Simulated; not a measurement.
Which arrangement of a defect in zincblende SiGe is lowest?

Calculated with an electronic-structure code (density functional theory, PAW, plane waves); no spin–orbit coupling unless a column names it. Supercell Si30Zn2Ge32, charge 0, a = 11.079 Å, b = 11.079 Å, c = 11.079 Å, α = 90.00°, β = 90.00°, γ = 90.00°, the single k point (¼, ¼, ¼) without its symmetry partners. All starts hold the same atoms, so total energies compare directly. Each was relaxed with PBEsol in a fixed cell.

Starts (places in fractions of the cell):
- start 1: Zn started on a Si site and Zn started on a Si site, 6.78 Å apart on the ideal sites at (0.500, 0.500, 0.500; 0.250, 0.250, 0.000)
- start 2: Zn started on a Si site and Zn started on a Si site, 5.54 Å apart on the ideal sites at (0.500, 0.500, 0.500; 0.000, 0.500, 0.500)
- start 3: Zn started on a Si site and Zn started on a Si site, 9.60 Å apart on the ideal sites at (0.500, 0.500, 0.500; 0.000, 0.000, 0.000)
- start 4: Zn started on a Si site and Zn started on a Si site, 3.92 Å apart on the ideal sites at (0.500, 0.500, 0.500; 0.250, 0.250, 0.500)

Question: Which start is likely to end lowest, and by about how much?

Answer: PBEsol: start 3, by 0.12 eV over the next.

```
  start  PBEsol energy above the lowest (eV)  moment (μB; PBEsol)        nearest atoms at the end (Å)
start 1                                 0.12                  0.0  Ge 2.35, Ge 2.42, Ge 2.42, Ge 2.43
start 2                                 0.28                  0.0  Ge 2.35, Ge 2.41, Ge 2.41, Ge 2.42
start 3                                 0.00                  0.0  Ge 2.34, Ge 2.41, Ge 2.41, Ge 2.42
start 4                                 0.20                  0.0  Ge 2.37, Ge 2.42, Ge 2.42, Ge 2.55
```

By PBEsol the Boltzmann weight of the second against the lowest is about 0.3 at 1000 K, before site counts and vibrations. In start 2 the two lie half a cell apart, so each meets a partner on both sides. By PBEsol, against the pair started farthest apart (start 3), the nearest (start 4) lies 0.20 eV higher; the far pair isn't yet free of its partner and images.

Nearest atoms count from the first placed atom, else from the first vacant site. Each end is a point of small forces, not tested as a minimum, and a lower structure may exist that no start reached.

Cost: 4 timed runs behind this (PBEsol relaxation; inputs of 64 atoms) took 7.2 to 12 s of wall time each, on one NVIDIA H100 GPU, with 4 threads of AMD EPYC 7R13. Launch command: `dft run in.yaml --threads 4 --pin off --max-ram 42750MiB --runs-dir r --events-out ev --progress --plain --backend cuda --devices 0, --max-vram 37GiB`. The hosts were shared, so the times are rough. The program was a development build.
